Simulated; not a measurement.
Computed minus measured formation energy (eV/atom) for the class «carbides, borides and silicides», with measured values taken at room temperature or with no temperature stated; static-lattice DFT (plane waves, PAW), no fitted corrections.

The last column compares like with like; the sets of the other columns can differ by functional.

```csv
functional,phases,mean,median,mean absolute,10th percentile,90th percentile,share above zero (%),"mean absolute, this / PBE on shared phases (number)"
PBE,10,0.00,-0.03,0.07,-0.09,0.10,40,–
r²SCAN,10,0.00,-0.02,0.04,-0.04,0.07,30,0.04 / 0.06 (6)
```

PBE: Some cases that may be named, with their rank among the 10 from the lowest: CoSi2, fluorite or antifluorite type -0.10 eV/atom (rank 1); CoSi, P2_13 (Co on 4a, Si on 4a) -0.09 eV/atom (rank 2); Co2Si, Pnma (Co on 4c, Co on 4c, Si on 4c) -0.05 eV/atom (rank 4); SiNi2, Pnma (Si on 4c, Ni on 4c, Ni on 4c) -0.02 eV/atom (rank 6); ZrB2, P6/mmm (Zr on 1a, B on 2d) 0.10 eV/atom (rank 9); TiC, rock salt 0.13 eV/atom (rank 10).

Main sources of the measured values: Amanda Wang, Ryan Kingsbury, Matthew McDermott et al., Scientific Reports (2021), doi:10.1038/s41598-021-94550-5 (14). Thermal and zero-point effects are part of the differences unless removed. Counted is every phase computed here with the space group of the measured one (and its sites, where the table gives them), a cell at rest and a checked measured value, whatever its miss; left out are measured values whose sources disagree or whose phase is assumed, solids of gases (flat energy surfaces), α-Mn (its cell cannot hold its order), one run of grey As with plain r²SCAN (listed as faulty; its layers came apart, a miss of about +30 % in volume), phases set aside for tests, runs that warned of a lower state, left its symmetry open or disagreed on a gap between mesh and path, and filed cells over 0.3 eV/atom above the elements; 4 phases of this class that reached the table have a measured value on another basis or fall under these rules. The largest misses, which weigh on the means more than on the medians, may be other minima, other states or faults of the measured value.

2 of the phases carry moments, in the orders computed and without U.

Spin orders computed, not proven ground states: Co2Si, Pnma (Co on 4c, Co on 4c, Si on 4c) ferromagnetic. All cells were relaxed under the symmetry of their starts (and spin orders); stability against distortions was not tested throughout. Named crystals with no word on spin ran without spin polarisation. Scalar-relativistic: spin–orbit coupling is off unless named, which matters more the heavier the elements.

Potentials: the earlier of the program's two PAW sets.

The program is a plane-wave DFT code.

Formation energies count from the lowest solids of the elements computed at the same level, not from gases.
